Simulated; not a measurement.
## Ga$_{2}$Cu: stiffness from a series of strains

```yaml
crystal:
  lattice:
    - [2.83000, 0.00000, 0.00000]
    - [0.00000, 2.83000, 0.00000]
    - [0.00000, 0.00000, 5.83900]
  atoms:
    - { symbol: Ga, position: [0.50000, 0.50000, 0.29500] }
    - { symbol: Ga, position: [0.50000, 0.50000, 0.70500] }
    - { symbol: Cu, position: [0.00000, 0.00000, 0.00000] }
```

Atoms are numbered in the order listed.

The conventional cell has a = 2.830 Å, b = 2.830 Å, c = 5.839 Å, α = 90.00°, β = 90.00°, γ = 90.00°. Ga (atom 1) has 1 Ga at 2.39 Å and 4 Cu at 2.64 Å as nearest neighbours. Cu (atom 3) has 8 Ga at 2.64 Å and 4 Cu at 2.83 Å as nearest neighbours.

The geometry is COD entry 1524302, unchecked; take it as a test cell.

Theory: DFT, PBEsol, all-electron LAPW, scalar-relativistic.

Settings: a Γ-centred 14×14×7 k mesh, Fermi–Dirac smearing of 0.08 eV, basis error target 1 meV/atom, no spin polarisation.

The strain is applied along the Cartesian axes of the cell as listed (the other components stay zero). Fractional coordinates are held (clamped ions).

σ is the change of stress from the unstrained cell, whose pressure is -3.62 GPa (positive in compression); in σ tension is positive, so slopes are stress–strain coefficients at that pressure. In a metal the k mesh adds noise.

Only quantities that a quadratic follows smoothly over the whole series are listed; rougher ones are left out.

```tsv
εzz	σzz (GPa)	σxx (GPa)
-0.0200	-4.59	-0.75
0.0000	0.00	0.00
0.0100	1.98	0.34
0.0200	3.79	0.65
```

Problem. Fit the series and read off the stiffness at zero strain.

Solution. Least-squares fits y = p0 + p1 x + p2 x² to the rows give σzz (GPa): p1 = 209, p2 = -990; σxx (GPa): p1 = 35, p2 = -130. So C33 = 209 GPa and C13 = 35 GPa, for these axes.

Problem. One run, at εzz = -0.0100, is withheld. Predict its row.

Solution. The fits give -2.20, -0.36; the run gave -2.18, -0.36.

Run times: 5 timed runs behind this (inputs of 3 atoms) took 91 to 97 s of wall time each (median 93 s), on one thread of Arm Neoverse V2. Launch command: `dft run input.yaml --threads 1 --pin off --max-ram 4096MiB --backend cpu --events-out ev --progress --plain --runs-dir out`. The hosts were shared with other jobs. The program was a development build.
